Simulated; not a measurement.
SiB₂Os₂:
```xyz
5
Lattice="1.4548 -6.5508 0.0000 1.4548 6.5508 0.0000 0.0000 0.0000 2.8107" Properties=species:S:1:pos:R:3 pbc="T T T"
Si     0.0000     0.0000     0.0000
Os     1.4548     1.7467     1.4054
Os     1.4548    -1.7467     1.4054
B      1.4548     3.7662     0.0000
B      1.4548    -3.7662     0.0000
```

Relaxed with PBE. Special points in fractions of this cell's reciprocal vectors: Γ (0.000, 0.000, 0.000); Y (-0.500, 0.500, 0.000); C0 (-0.262, 0.738, 0.000); Σ0 (0.262, 0.262, 0.000); Z (0.000, 0.000, 0.500); A0 (0.262, 0.262, 0.500); E0 (-0.262, 0.738, 0.500); T (-0.500, 0.500, 0.500); S (0.000, 0.500, 0.000); R (0.000, 0.500, 0.500).

Problem. List the band energies nearest the Fermi level at these points for DFT-PBE with PAW potentials.

Solution. In eV from the Fermi level; about four levels below and three above (degenerate sets whole), none deeper than 8.9 eV; points with the same levels are listed once.

```tsv
k	below	above
Γ	-1.17 -0.39 -0.32 -0.14	1.05 1.60 3.32
Y	-0.74 -0.44 -0.28 -0.25	3.00 4.58 4.71
C0	-3.12 -3.11 -1.41 -1.18	0.14 1.24 2.22
Z	-3.64 -1.51 -1.15 -0.44	0.03 1.52 2.02
A0	-2.57 -2.24 -1.79 -1.68	0.38 1.52 1.63
T	-4.13 -3.50 -1.90 -0.66	0.69 1.01 1.18
S	-3.16 -3.09 -1.45 -1.14	0.12 1.32 2.22
R	-2.74 -1.29 -0.67 -0.13	1.53 1.56 1.86
```

Space group Cmmm. The start of the workflow was typed in or built on a structure type; neither database checked (COD, Materials Project) lists it. Its standing as an ambient phase is unchecked. The PBE relaxation kept the symmetry of its start; its stability against distortions is not shown here. No spin polarisation was allowed. Its formation energy is positive at this level, so the cell may be metastable or incomplete. Spin–orbit coupling is left out wherever it is not named.

Potentials: the earlier of the program's two PAW sets.
